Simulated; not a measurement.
## TaAg2: course of a relaxation

These are results of an electronic-structure code, DFT PBE, scalar-relativistic, plane waves, PAW, not measurements. Run with 420 eV cutoff, 12×12×16 k-mesh, Gaussian smearing of 0.10 eV, no spin polarisation.

What was changed in NbAu2: Au → Ag, Nb → Ta on all its sites, cell and atoms relaxed.

Spin–orbit coupling is left out, which can shift energies with elements as heavy as these.

Command:

```bash
dft run input.yaml --threads 1 --pin off --max-ram 1331MiB --backend cpu --events-out ev --progress --plain --runs-dir out
```

Input:

```yaml
crystal:
  lattice:
    - [4.7002086481, 0.0, 0.0]
    - [-2.350104324, 4.0705000923, 0.0]
    - [0.0, 0.0, 2.7380139768]
  atoms:
    - { symbol: Ta, position: [0.0, 0.0, 0.0] }
    - { symbol: Ag, position: [0.3333333333, 0.6666666667, 0.5] }
    - { symbol: Ag, position: [0.6666666667, 0.3333333333, 0.5] }
basis:
  ecutwfc: 420
kpoints:
  mp_grid: { grid: [12, 12, 16] }
hamiltonian:
  xc: pbe
scf:
  occupations: { method: gaussian, width: 0.1 }
output:
  forces: true
  stress: true
  eigenvalues: true
relax:
  adjacent_minimum: "off"
  f_tol: 0.01
  max_steps: 60
  cell: { stress_tol: 0.1 }
```

F is the free energy. Steps run on the plane waves of an earlier cell, but the last one, and at times one on the way, on a freshly chosen basis, so a repeated geometry can differ a little in energy.

Steps:

```tsv
step	F − F(1) (eV)	largest force component (eV/Å)	V (Å³/atom)	P (GPa)
1	0.0000	0.000	17.461	-0.33
2	-0.0002	0.000	17.377	0.52
3	-0.0009	0.000	17.438	-0.06
4	-0.0009	0.000	17.438	-0.06
```

Relaxed structure:

```
CELL_PARAMETERS angstrom
4.70608 0.00000 0.00000
-2.35304 4.07559 0.00000
0.00000 0.00000 2.72751
ATOMIC_POSITIONS crystal
Ta 0.00000 0.00000 0.00000
Ag 0.33333 0.66667 0.50000
Ag 0.66667 0.33333 0.50000
```

The structure is hexagonal, space group P6/mmm (No. 191). Conventional cell: a = 4.706 Å, b = 4.706 Å, c = 2.728 Å, α = 90.00°, β = 90.00°, γ = 120.00°. Ta (site symmetry 6/mmm) is surrounded by 2 Ta at 2.73 Å and 12 Ag at 3.04 Å. Ag (site symmetry -6m2) is surrounded by 5 Ag at 2.72 to 2.73 Å and 6 Ta at 3.04 Å.

The run converged. The run took roughly 20 core-seconds.